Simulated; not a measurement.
Input:

GaP:
```cif
data_Ga2P2
_chemical_formula_sum 'Ga2 P2'
_space_group_name_H-M_alt 'P 1'
_space_group_IT_number 1
_cell_length_a 3.83294
_cell_length_b 3.83294
_cell_length_c 6.31849
_cell_angle_alpha 90.000
_cell_angle_beta 90.000
_cell_angle_gamma 120.000
loop_
_space_group_symop_operation_xyz
  'x, y, z'
loop_
_atom_site_label
_atom_site_type_symbol
_atom_site_fract_x
_atom_site_fract_y
_atom_site_fract_z
_atom_site_occupancy
Ga1 Ga 0.66667 0.33333 0.50006 1
Ga2 Ga 0.33333 0.66667 0.00006 1
P1 P 0.66667 0.33333 0.87394 1
P2 P 0.33333 0.66667 0.37394 1
```

This is the PBEsol-relaxed structure.

### Question
All from the unnamed program at the PBEsol level (PAW), unless another level is named. Predict the Born charges (a third of the trace).

### Answer
Ga +2.05, P -2.05 e.

### Question
Predict the largest static χ(2) component.

### Answer
150 pm/V.

### Question
What about the electronic dielectric constant ε∞ (DFPT)?

### Answer
10.2 (xx = yy), 10.7 (zz).

Space group P6_3mc (wurtzite). The first step of the workflow began from a Materials Project structure, measured or hypothetical; the Crystallography Open Database copy checked does not list it. It is not the phase usual at ambient conditions (space group No. 216). The cell was relaxed with PBEsol under the symmetry of its start; whether a distortion lowers the energy is not shown. Spin–orbit coupling is left out wherever it is not named.

Potentials: the later of the program's two PAW sets.
